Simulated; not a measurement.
A run. Input:

Input:
```yaml
crystal:
  lattice:
    - [1.3501645721, 0.7795178792, 4.4191485087]
    - [-1.3501645721, 0.7795178792, 4.4191485087]
    - [0.0, -1.5590357583, 4.4191485087]
  atoms:
    - { symbol: Ir, position: [0.0, 0.0, 0.0] }
    - { symbol: Rh, position: [0.5, 0.5, 0.5] }
kpoints:
  mp_grid: { grid: [18, 18, 18] }
hamiltonian:
  xc: r2scan
  pseudopotentials: { kind: paw }
scf:
  occupations: { method: gaussian, width: 0.1 }
relax:
  f_tol: 0.01
  max_steps: 60
  cell: { stress_tol: 0.015 }
output: { eigenvalues: true }
```

Output (shortened):

```
basis.fft_grid_basis auto: the FFT boxes are laid along the combinations [[1, 0, -1], [0, 1, -1], [0, 0, 1]] of the cell's own vectors, 2.700, 2.700 and 4.686 …
Pseudopotential: Ir, paw, valence charge 17
Pseudopotential: Rh, paw, valence charge 17
Functional definition: r2SCAN
Crystal: 2 atoms, lattice volume = 27.906 Å³
Basis set: ecut = 500 eV, 683 PW (Γ), FFT grids on a1−a3, a2−a3, a3, exchange–correlation on 80×80×144 points (64 copies of the dense FFT grid, shifted against one another)
Bands: 21, of which v1, the nominal top of the filled ones, is band 17 counted from 1 (16 counted from 0)
Symmetry: 12 space group operations
Space group: R-3m (ITA 166), of the structure as read, at distance tolerance 3.0e-5 Å
k-points: 580 of 5832
SCF iter   1: F=—  HF=-18364.014054 eV  |F-HF|=—  |Δ(HF+E_count)|=         —  Δρ=1.41e-2  dr2=5.42e-2  dr2_τ=5.24e-2  ethr=1.77e-3  ⟨swp⟩=5.0  Hψ=48571  notcnv=0
preconditioner: auto → none
SCF iter   2: F=—  HF=-18364.047966 eV  |F-HF|=—  |Δ(HF+E_count)|=   3.39e-2  Δρ=7.88e-3  dr2=1.84e-2  dr2_τ=4.34e-3  ethr=1.59e-4  ⟨swp⟩=2.4  Hψ=21087  notcnv=0  defer=67
SCF iter   3: F=—  HF=-18364.048566 eV  |F-HF|=—  |Δ(HF+E_count)|=   6.00e-4  Δρ=6.69e-3  dr2=1.76e-2  dr2_τ=1.42e-3  ethr=5.40e-5  ⟨swp⟩=2.2  Hψ=15653  notcnv=0  defer=67
SCF iter   4: F=—  HF=-18364.047517 eV  |F-HF|=—  |Δ(HF+E_count)|=   1.05e-3  Δρ=1.31e-3  dr2=1.76e-4  dr2_τ=3.18e-5  ethr=5.17e-5  ⟨swp⟩=1.0  Hψ=12113  notcnv=0  defer=67
SCF iter   5: F=—  HF=-18364.047596 eV  |F-HF|=—  |Δ(HF+E_count)|=   7.97e-5  Δρ=3.78e-4  dr2=1.55e-5  dr2_τ=1.78e-6  ethr=5.16e-7  ⟨swp⟩=2.2  Hψ=20354  notcnv=0  defer=67
SCF iter   6: F=—  HF=-18364.047607 eV  |F-HF|=—  |Δ(HF+E_count)|=   1.09e-5  Δρ=1.78e-4  dr2=1.43e-5  dr2_τ=1.02e-6  ethr=4.56e-8  ⟨swp⟩=2.0  Hψ=17294  notcnv=0  defer=67
SCF iter   7: F=-18364.047608 eV  HF=-18364.047607 eV  |F-HF|=9.95e-8  |Δ(HF+E_count)|=   1.97e-7  Δρ=3.47e-5  dr2=8.78e-8  dr2_τ=1.70e-8  ethr=2.94e-10  ⟨swp⟩=4.7  Hψ=54242  notcnv=0
SCF 1 converged in 7 iterations: F = -18364.047608 eV  dr2 = 8.78e-8
relax step   1: F+E_penalty+E_count = -18364.04760753 eV  Δ(F+E_penalty+E_count) = +0.000e0 eV  max|allowed force component| = 0.0 eV/Å  Δτ_max = 0.0000 Å  P = -0.010 GPa  Ω = 27.906 Å³  (7 SCF iters, dr2 threshold 1.00e-7 eV, accepted)
Crystal: 2 atoms, lattice volume = 27.903 Å³
iter 1 solved again at ethr=2.63e-7 eV; its pass at ethr=3.10e-3 eV (dr2=8.93e-5 eV) is discarded
SCF iter   1: F=—  HF=-18364.046412 eV  |F-HF|=—  |Δ(HF+E_count)|=         —  Δρ=1.01e-3  dr2=8.53e-5  dr2_τ=1.78e-3  ethr=2.63e-7  ⟨swp⟩=3.0  Hψ=66483  notcnv=0
preconditioner: auto → none
SCF iter   2: F=—  HF=-18364.047702 eV  |F-HF|=—  |Δ(HF+E_count)|=   1.29e-3  Δρ=6.88e-4  dr2=1.91e-4  dr2_τ=1.52e-5  ethr=2.51e-7  ⟨swp⟩=2.0  Hψ=21598  notcnv=0
SCF iter   3: F=—  HF=-18364.047732 eV  |F-HF|=—  |Δ(HF+E_count)|=   2.98e-5  Δρ=9.10e-4  dr2=5.15e-4  dr2_τ=3.55e-5  ethr=2.51e-7  ⟨swp⟩=2.1  Hψ=16911  notcnv=0  recentre
SCF iter   4: F=—  HF=-18364.047687 eV  |F-HF|=—  |Δ(HF+E_count)|=   4.47e-5  Δρ=1.80e-4  dr2=2.21e-6  dr2_τ=3.82e-7  ethr=2.51e-7  ⟨swp⟩=2.0  Hψ=15240  notcnv=0
SCF iter   5: F=-18364.047688 eV  HF=-18364.047688 eV  |F-HF|=1.16e-7  |Δ(HF+E_count)|=   7.27e-7  Δρ=5.34e-5  dr2=1.21e-7  dr2_τ=3.65e-8  ethr=5.88e-10  ⟨swp⟩=3.4  Hψ=53325  notcnv=0
SCF 2 converged in 5 iterations: F = -18364.047688 eV  dr2 = 1.21e-7
relax step   2: F+E_penalty+E_count = -18364.04768826 eV  Δ(F+E_penalty+E_count) = -8.073e-5 eV  max|allowed force component| = 0.0 eV/Å  Δτ_max = 0.0000 Å  P = +0.010 GPa  Ω = 27.903 Å³  energy of the carried Pulay correction = +2.484e-6 eV  (5 SCF iters, …
Crystal: 2 atoms, lattice volume = 27.905 Å³
iter 1 solved again at ethr=5.52e-8 eV; its pass at ethr=3.10e-3 eV (dr2=1.88e-5 eV) is discarded
SCF iter   1: F=—  HF=-18364.047624 eV  |F-HF|=—  |Δ(HF+E_count)|=         —  Δρ=4.59e-4  dr2=1.90e-5  dr2_τ=3.80e-4  ethr=5.52e-8  ⟨swp⟩=3.0  Hψ=65134  notcnv=0
preconditioner: auto → none
SCF iter   2: F=—  HF=-18364.047897 eV  |F-HF|=—  |Δ(HF+E_count)|=   2.73e-4  Δρ=3.22e-4  dr2=4.47e-5  dr2_τ=3.48e-6  ethr=5.52e-8  ⟨swp⟩=2.0  Hψ=21607  notcnv=0
SCF iter   3: F=—  HF=-18364.047902 eV  |F-HF|=—  |Δ(HF+E_count)|=   5.61e-6  Δρ=4.12e-4  dr2=1.08e-4  dr2_τ=7.43e-6  ethr=5.52e-8  ⟨swp⟩=2.1  Hψ=16867  notcnv=0  recentre
SCF iter   4: F=—  HF=-18364.047893 eV  |F-HF|=—  |Δ(HF+E_count)|=   9.38e-6  Δρ=7.43e-5  dr2=4.04e-7  dr2_τ=5.48e-8  ethr=5.52e-8  ⟨swp⟩=2.0  Hψ=15037  notcnv=0
SCF iter   5: F=-18364.047893 eV  HF=-18364.047893 eV  |F-HF|=1.62e-8  |Δ(HF+E_count)|=   5.65e-8  Δρ=2.13e-5  dr2=1.84e-8  dr2_τ=5.65e-9  ethr=5.88e-10  ⟨swp⟩=5.0  Hψ=47566  notcnv=0
SCF 3 converged in 5 iterations: F = -18364.047893 eV  dr2 = 1.84e-8
relax step   3: F+E_penalty+E_count = -18364.04789288 eV  Δ(F+E_penalty+E_count) = -2.046e-4 eV  max|allowed force component| = 0.0 eV/Å  Δτ_max = 0.0000 Å  P = -0.007 GPa  Ω = 27.905 Å³  energy of the carried Pulay correction = +1.205e-6 eV  (5 SCF iters, …
Crystal: 2 atoms, lattice volume = 27.905 Å³
iter 1 solved again at ethr=1.21e-8 eV; its pass at ethr=3.10e-3 eV (dr2=4.13e-6 eV) is discarded
SCF iter   1: F=—  HF=-18364.047895 eV  |F-HF|=—  |Δ(HF+E_count)|=         —  Δρ=2.36e-5  dr2=2.13e-8  dr2_τ=2.16e-8  ethr=1.21e-8  ⟨swp⟩=4.0  Hψ=88373  notcnv=0
preconditioner: auto → none
SCF iter   2: F=—  HF=-18364.047892 eV  |F-HF|=—  |Δ(HF+E_count)|=   2.40e-6  Δρ=1.17e-5  dr2=5.52e-9  dr2_τ=2.46e-9  ethr=6.27e-11  ⟨swp⟩=2.2  Hψ=19318  notcnv=0
SCF iter   3: F=—  HF=-18364.047892 eV  |F-HF|=—  |Δ(HF+E_count)|=   1.27e-8  Δρ=1.06e-5  dr2=7.22e-8  dr2_τ=4.18e-9  ethr=1.62e-11  ⟨swp⟩=2.2  Hψ=18955  notcnv=0  recentre
SCF iter   4: F=—  HF=-18364.047892 eV  |F-HF|=—  |Δ(HF+E_count)|=   6.33e-9  Δρ=1.92e-6  dr2=9.70e-10  dr2_τ=8.76e-11  ethr=1.62e-11  ⟨swp⟩=2.0  Hψ=16997  notcnv=0
SCF iter   5: F=—  HF=-18364.047892 eV  |F-HF|=—  |Δ(HF+E_count)|=  4.37e-11  Δρ=3.42e-7  dr2=1.92e-11  dr2_τ=5.69e-12  ethr=2.85e-12  ⟨swp⟩=1.0  Hψ=12182  notcnv=0
SCF iter   6: F=—  HF=-18364.047892 eV  |F-HF|=—  |Δ(HF+E_count)|=  1.09e-11  Δρ=1.20e-7  dr2=2.03e-12  dr2_τ=2.29e-13  ethr=1.00e-12  ⟨swp⟩=1.0  Hψ=12180  notcnv=0
SCF iter   7: F=-18364.047892 eV  HF=-18364.047892 eV  |F-HF|=3.64e-12  |Δ(HF+E_count)|=    0.00e0  Δρ=2.15e-8  dr2=1.19e-13  dr2_τ=3.84e-14  ethr=1.00e-12  ⟨swp⟩=5.0  Hψ=48924  notcnv=0
SCF 4 converged in 7 iterations: F = -18364.047892 eV  dr2 = 1.19e-13
relax step   4: F+E_penalty+E_count = -18364.04789216 eV  Δ(F+E_penalty+E_count) = +7.152e-7 eV  max|allowed force component| = 0.0 eV/Å  Δτ_max = 0.0000 Å  P = -0.007 GPa  Ω = 27.905 Å³  stress off target by 1.32e-2 GPa  SCF on the basis re-selected at this …
basis re-selected at this cell: Δ(F+E_penalty+E_count) = +7.152e-7 eV, ΔP =  0.000 GPa vs the last step
the relaxation is at rest under the 12 symmetry operations that the run kept from its start: a minimum is not shown …
SCF converged after 7 iterations
Free energy (F): -18364.047892 eV
Harris-Foulkes:  -18364.047892 eV  (|F-HF|=3.64e-12)
Internal energy: -18364.036619 eV  (E = F + TS)
E sigma→0 (E₀):  -18364.042256 eV
Entropy (-TS):   -0.011273 eV (-5.636 meV/atom)
Fermi energy:    23.870965 eV
--- Per-component energies (eV) ---
  E_band       = -203.080760
  E_kinetic    = 1196.487534
  E_local      = -2631.617074  (includes V_loc(G=0)·N_el)
  E_nonlocal   = 429.223059
  E_hartree    = 961.471241
  E_xc         = -472.316110
  E_vxc        = -647.760520  (∫ρ·V_xc dr)
  E_paw        = -12853.848806  (= ΣΔE_a)
  E_vpaw       = -514.318270  (= ΣTr[D̂ρ^β])
  E_aug_tail   = 0.000715  (compensation charges beyond the density's cutoff)
  E_vtau       = 41.961311  (kinetic-family band-sum trace: ∫τ·v_τ [+ j·A + Jᵃ·Aᵃ] dr)
  E_ewald      = -4992.750325
  E_core_change = -0.686853  (= ΣΔE_core)
  E_smearing   = -0.011273  (= −TS)
  E_closure    = 0.000000  (closes the sum)
  Σ components = -18364.047892   (vs F -18364.047892, Δ=0.00e0)
  [band-id]    e_kinetic+e_local+e_nonlocal+2·e_hartree+e_vxc+e_vpaw+e_augmentation_tail+e_vtau = -203.080763   (vs E_band -203.080760, Δ=-3.11e-6)
--- Forces (eV/Å), atoms counted from 1 ---
  atom   1  Ir     0.00000000     0.00000000     0.00000000
  atom   2  Rh     0.00000000     0.00000000     0.00000000
  max |Σ_I F_I| component: 0.0 eV/Å
--- Stress (GPa, compression-positive) ---
       -0.003468       0.000000       0.000000
        0.000000      -0.003468       0.000000
        0.000000       0.000000      -0.013232
  P = ⅓ Tr σ = -0.0067 GPa (-0.067 kbar)
--- Band table (eV; the first three rows and the last of 580) ---
  k-point 0: bands = ["-70.8342", "-57.3733", "-27.1383", "-26.7584", "-26.7584", "-24.4535", "-24.1202", "-24.1202", "13.7244", "16.7738", "20.0618", "20.0618", "20.3492", "20.4374", "20.4374", "22.6937", "22.6937", "24.0026", "24.6778", "24.6778", "32.4086"]…
  k-point 1: bands = ["-70.8326", "-57.3710", "-27.1339", "-26.7793", "-26.7633", "-24.4532", "-24.1376", "-24.1244", "13.8567", "16.8755", "19.9687", "20.1523", "20.3482", "20.4141", "20.5004", "22.6114", "22.7107", "23.1713", "24.6293", "25.6136", "32.3861"]…
  k-point 2: bands = ["-70.8280", "-57.3644", "-27.1211", "-26.8394", "-26.7776", "-24.4524", "-24.1877", "-24.1364", "14.2420", "17.1668", "19.7153", "20.1299", "20.4086", "20.5744", "20.6858", "22.1802", "22.4158", "22.7714", "24.4916", "26.8657", "32.3548"]…
  k-point 579: bands = ["-70.8341", "-57.3738", "-27.0817", "-26.7575", "-26.7575", "-24.5257", "-24.1217", "-24.1217", "14.9782", "17.2930", "19.8384", "20.1330", "20.5237", "20.5237", "20.9012", "20.9012", "22.7032", "22.7032", "23.1499", "23.1499", "38.4947"]
--- Relaxed structure (3 steps of the walk, 3 accepted, 1 SCFs on fresh bases) ---
  F+E_penalty+E_count = -18364.04789216 eV   max|allowed force component| = 0.0 eV/Å   (the final SCF, on the basis selected at the relaxed cell)
  cell:  # Å, volume = 27.9047 Å³
    - [1.3515888972089296, 0.7803402136539158, 4.409589443099207]
    - [-1.3515888972089296, 0.7803402136539158, 4.409589443099207]
    - [0.0, -1.5606804272579393, 4.409589443108035]
  atoms:
    - { symbol: Ir, position: [0.0, 0.0, 0.0] }
    - { symbol: Rh, position: [0.5, 0.5, 0.5] }
```

Cost: roughly 2.0 core-minutes on shared cores.

The workflow started from a Materials Project entry (that database holds measured and hypothetical structures alike); the Crystallography Open Database copy checked does not list it. With Ir and Rh taken as one species the cell has the higher symmetry Fm-3m, so it may be an ordered model of a mixed-site phase. Whether it is the stable phase at ambient conditions was not checked. The cell was relaxed with r²SCAN under the symmetry of its start; whether a distortion lowers the energy is not shown. The run is not spin-polarised. Scalar-relativistic: spin–orbit coupling is off unless named, which matters more the heavier the elements.

Potentials: the later of the program's two PAW sets.

The program is a plane-wave DFT code.
